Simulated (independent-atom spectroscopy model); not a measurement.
## CeNdAl₄: ion backscattering

Material: CeNdAl₄, density 5.147 g/cm³ (from a DFT-relaxed cell). Calculated for a thin film: kinematic factor at the mean atomic weight, Rutherford cross section in the laboratory frame with L'Ecuyer screening, area = atoms × cross section. Energy loss, isotope splitting and nuclear resonances are left out, resolution is ideal, and atoms about as light as the ion give no peak.

Input settings:

```yaml
task: "rbs"
elements: ["Ce", "Nd", "Al"]
counts: [1, 1, 4]
density: 5.147   # g/cm^3
ion: "He"
ion_energy: 1.0   # MeV
scattering_angle: 170   # deg
```

Conditions: 1 MeV ⁴He ions, scattering angle 170°.

```
energy (keV)  assignment  relative intensity  kinematic factor  cross section (b/sr)
         553          Al                18.4            0.5525                 0.848
         893          Ce                93.5            0.8928                  17.3
         896          Nd               100.0            0.8957                  18.5
```

Task: How do the shares of the listed intensity compare with the atomic fractions?

Result: Nd: 47.2 % of the intensity, 16.7 % of the atoms; Ce: 44.1 % of the intensity, 16.7 % of the atoms; Al: 8.7 % of the intensity, 66.7 % of the atoms. The Rutherford cross section grows roughly as Z².
